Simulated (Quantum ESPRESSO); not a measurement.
Space group P3m1 (No. 156); a = 4.343 Å, b = 4.343 Å, c = 6.804 Å, α = 90.00°, β = 90.00°, γ = 120.00°

```
atom  site  symmetry       x       y       z
----  ----  --------  ------  ------  ------
Te      1a       3m.  0.0000  0.0000  0.6684
I       1c       3m.  0.6667  0.3333  0.2303
Bi      1b       3m.  0.3333  0.6667  0.9206
```

Cell and atoms were relaxed with PBE+D3(BJ) from Materials Project entry mp-22965, within its symmetry.

Problem. What does PBEsol (Quantum ESPRESSO, PseudoDojo norm-conserving, 80 Ry, with spin-orbit coupling) give for the electronic structure near the Fermi level?

Solution. The PBEsol gap is direct, 0.18 eV at 91 % of the way from H to A. So small a PBEsol gap in heavy elements may be inverted, where one-shot corrections to single bands mislead.
